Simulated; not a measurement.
# Phonons of AuCu3-type ThTl₃

Computed with an electronic-structure code (plane waves, PAW, 420 eV cutoff): PBEsol, scalar-relativistic, no spin polarisation, Gaussian smearing of 0.15 eV; PAW files: the program's generated set soft_2.

```yaml
crystal:
  lattice:
    - [4.74539, 0.00000, 0.00000]
    - [0.00000, 4.74539, 0.00000]
    - [0.00000, 0.00000, 4.74539]
  atoms:
    - { symbol: Th, position: [0.00000, 0.00000, 0.00000] }
    - { symbol: Tl, position: [0.00000, 0.50000, 0.50000] }
    - { symbol: Tl, position: [0.50000, 0.50000, 0.00000] }
    - { symbol: Tl, position: [0.50000, 0.00000, 0.50000] }
```

The start was a prototype's sites filled with these elements; the Crystallography Open Database holds the compound in this structure.

Force constants come from finite displacements in a 2×2×2 supercell (the unit cell's 8×8×8 k-mesh, folded to it); the long-range dipole term is not included. Points in reciprocal vectors of this cell: Γ = (0.000, 0.000, 0.000), X = (0.000, 0.500, 0.000), M = (0.500, 0.500, 0.000), R = (0.500, 0.500, 0.500).

Task: Is the structure dynamically stable along this path, and where does the spectrum end?

Result: Yes: no branch is imaginary beyond numerical noise. The highest frequency is 118 cm⁻¹, at R. Points that don't fit the supercell are interpolated.

Frequencies at the named points (cm⁻¹, imaginary ones negative):
| point | ω (cm⁻¹) |
| --- | --- |
| Γ | 0 0 0 60 60 60 71 71 71 112 112 112 |
| X | 50 50 51 51 66 73 82 83 84 84 99 99 |
| M | 39 52 52 53 63 75 77 77 88 92 101 101 |
| R | 39 39 53 53 53 53 53 53 91 118 118 118 |

Task: What does the harmonic approximation give for the vibrational free energy, entropy and heat capacity?

Result: Zero-point energy 13.3 meV/atom.
```
T (K)  F_vib (meV/atom)  S (J/K per mole of atoms)  C_V (J/K per mole of atoms)
  100               0.5                       26.8                         22.7
  200             -36.7                       43.3                         24.4
  300             -87.1                       53.2                         24.7
  400            -146.1                       60.3                         24.8
  500            -211.6                       65.9                         24.8
  600            -282.3                       70.4                         24.9
  700            -357.3                       74.2                         24.9
  800            -436.0                       77.6                         24.9
  900            -517.9                       80.5                         24.9
 1000            -602.8                       83.1                         24.9
```

The highest mode, 118 cm⁻¹, is worth 170 K. At 300 K the heat capacity has reached 99 % of the classical limit 3R = 24.9 J/K per mole of atoms, since all modes lie under k_BT.

The crystal is a metal or nearly so; low and unstable modes depend on mesh and smearing.

Cost: 4.9 min on 4 threads of Arm Neoverse V1 (shared host), peak memory 6.3 GiB.

No spin–orbit coupling, a notable omission for heavy elements.
